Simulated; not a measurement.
hypothetical Pt (diamond)

```
CELL_PARAMETERS angstrom
      0.00000     2.84413     2.84413
      2.84413     0.00000     2.84413
      2.84413     2.84413     0.00000
ATOMIC_POSITIONS crystal
  Pt 0.25000 0.25000 0.25000
  Pt 0.00000 0.00000 0.00000
```

Equation-of-state scan: isotropic scaling of the cell above, V₀ being its volume. Symmetry pins the atoms to their sites.

All values below come from PBEsol (plane waves to 420 eV, PAW, scalar-relativistic). k mesh 14×14×14 (Γ-centred), Fermi-Dirac smearing 0.05 eV. E stands for the smeared free energy. Compression counts positive. Pt is run without spin polarisation. Pt was placed on the diamond prototype; in this space group it isn't among the measured cells at hand, so it is a hypothetical phase, unless it forms under other conditions; the measured ambient cells at hand have space group No. 225. Pt was relaxed with its symmetry unable to fall. Spin-orbit coupling is left out, though Pt is heavy. ΔE is measured from the relaxed starting cell.

Problem. Estimate the ΔE (meV/atom) and P (GPa) for V/V₀ = 0.900, 0.925, 0.950, 0.975, 1.050, 1.100.

Solution. 
```tsv
V/V₀	ΔE (meV/atom)	P (GPa)
0.900	122	18.9
0.925	65	13.0
0.950	27	8.0
0.975	6	3.7
1.050	22	-5.8
1.100	80	-10.0
```

(Under strain, the slope of the energy per volume gives the stress and its curvature an elastic modulus.)
